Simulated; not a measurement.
CsCl (CsCl type, Pm-3m) under volume change, plane-wave PAW PBEsol, scaled uniformly.

```tsv
V (Å³/atom)	E − E(relaxed) (meV/atom)	P (GPa)	gap on the k-mesh (eV)
30.634	19.2	2.24	5.07
31.644	8.0	1.35	5.13
32.654	?	?	?
33.664	0.0	0.00	5.23
34.674	1.6	-0.50	5.11
35.684	?	?	?
36.693	13.1	-1.27	4.86
```

Problem. What belongs in the gaps?

Solution. 
- 32.654, E − E(relaxed) (meV/atom): 1.9
- 32.654, P (GPa): 0.61
- 32.654, gap on the k-mesh (eV): 5.18
- 35.684, E − E(relaxed) (meV/atom): 6.2
- 35.684, P (GPa): -0.92
- 35.684, gap on the k-mesh (eV): 4.98

Problem. What does a third-order Birch–Murnaghan fit give for V₀, B₀ and B′?

Solution. V₀ = 33.67 Å³/atom, B₀ = 18.5 GPa, B′ = 5.3.

Symmetry was held in the PBEsol relaxation. Scalar-relativistic: spin–orbit coupling is off unless named, which matters more the heavier the elements.

Potentials: the later of the program's two PAW sets.
